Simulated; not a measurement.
AcBi in the CsCl-type structure

Computed with an electronic-structure code (plane waves, PAW, 600 eV cutoff): PBEsol, scalar-relativistic, no spin polarisation, 8×8×8 k-mesh, Gaussian smearing of 0.05 eV. The datasets are the program's generated set soft_2.

```
CELL_PARAMETERS angstrom
4.11430 0.00000 0.00000
0.00000 4.11430 0.00000
0.00000 0.00000 4.11430
ATOMIC_POSITIONS crystal
Ac 0.00000 0.00000 0.00000
Bi 0.50000 0.50000 0.50000
```

The cell came from substitution into a structure type; no database entry of this phase was matched, which doesn't show that none exists.

The cell is relaxed to zero pressure at this level.

The cell has space group Pm-3m (read at 0.01 Å). In it the stress is -0.01, -0.01, -0.01, 0.00, 0.00, 0.00 GPa and the largest force component 0.000 eV/Å. Each change below starts from this cell, without further relaxation. Stress is in GPa, positive in compression, in the order xx, yy, zz, yz, xz, xy; energies are counted from the cell above and are free energies with the smearing's entropy, which match forces and stress in a metal.

Task: One atom was moved along a Cartesian axis, and these forces appeared. Which atom, and about how far?
```tsv
atom	Fx (eV/Å)	Fy	Fz
Ac1	0.000	-0.214	0.000
Bi2	0.000	0.214	0.000
```

Result: Atom 1 (Ac) is moved by 0.12 Å along y; the energy changes by 11.6 meV per cell. Moving the other atom the opposite way is the same thing.

Task: What stress follows from an engineering strain of -2 % in yz, atoms carried along?

Result: 0.09, -0.03, -0.03, -0.20, 0.00, 0.00 GPa; the energy changes by -0.9 meV per cell.
The stress changes with the wrong sign for a stable crystal (a clamped-atom constant of about -10.1 GPa), so the cell is unstable against this strain on this mesh; in a metal a finer mesh can change the sign.

Spin–orbit coupling, which matters for such heavy elements, is left out.

Time and hardware: 3 timed runs behind this (PBEsol single point; inputs of 2 atoms) took 9.7 to 11 s of wall time each, on 4 threads (processor not recorded). The program was a development build.
